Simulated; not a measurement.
A starting guess for CuI:

```xyz
2
Lattice="3.5020 0.0000 0.0000 0.0000 3.5020 0.0000 0.0000 0.0000 3.5020" Properties=species:S:1:pos:R:3 pbc="T T T"
Cu     0.0000     0.0000     0.0000
I      1.7510     1.7510     1.7510
```

Spin-polarised; directions of the starting spins, atom by atom: ↑ 0.

Problem. What pressure does plane-wave PAW PBE find here?

Solution. 5.2 GPa.

Problem. Cell and atoms are relaxed under the start's symmetry. What changes?

Solution. The volume grows by 13.8 % and the energy changes by -41 meV/atom; space group Pm-3m. Structure at the end of this first relaxation, on a coarse k-mesh:
```xyz
2
Lattice="3.6564 0.0000 0.0000 0.0000 3.6564 0.0000 0.0000 0.0000 3.6564" Properties=species:S:1:pos:R:3 pbc="T T T"
Cu     0.0000     0.0000     0.0000
I      1.8282     1.8282     1.8282
```

The start of the workflow was typed in or built on a structure type; neither database checked (COD, Materials Project) lists it. It is not the phase usual at ambient conditions (space group No. 216). The PBE relaxation kept the symmetry of its start; whether a distortion lowers the energy is not shown. The workflow began spin-polarised and lost its moments. Its formation energy is positive at this level, so the cell may be metastable or incomplete. Spin–orbit coupling is left out wherever it is not named.

Potentials: the earlier of the program's two PAW sets.
